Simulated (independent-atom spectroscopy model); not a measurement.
Angle-resolved photoemission from 0.61 nm C on Si

Calculated: angle-resolved photoelectron peak ratio of a uniform film on a substrate, with effective attenuation lengths from TPP-2M inelastic mean free paths (nominal band gaps) corrected for elastic scattering by the single-scattering albedo, Dirac-Hartree-Slater cross sections, magic-angle geometry in the dipole approximation. Angles are from the surface normal. Film C (2.15 g/cm³) on Si (2.33 g/cm³), photon energy 1486.7 eV, peaks C 1s (film) and Si 2s (substrate).

Attenuation lengths: 2.88 nm for the film peak in the film, 3.15 nm for the substrate peak in the film and 2.75 nm in the substrate.

The ratio is R = R∞·[1 − exp(−d/(L_f cos θ))]/exp(−d/(L_s cos θ)), with L_f and L_s the first two lengths and R∞ = 2.347 the ratio of the bulk signals, which holds the third.

```csv
emission angle (°),film/substrate ratio
0,0.543
10,0.552
20,0.581
30,0.636
40,0.729
45,0.798
50,0.889
55,1.01
```
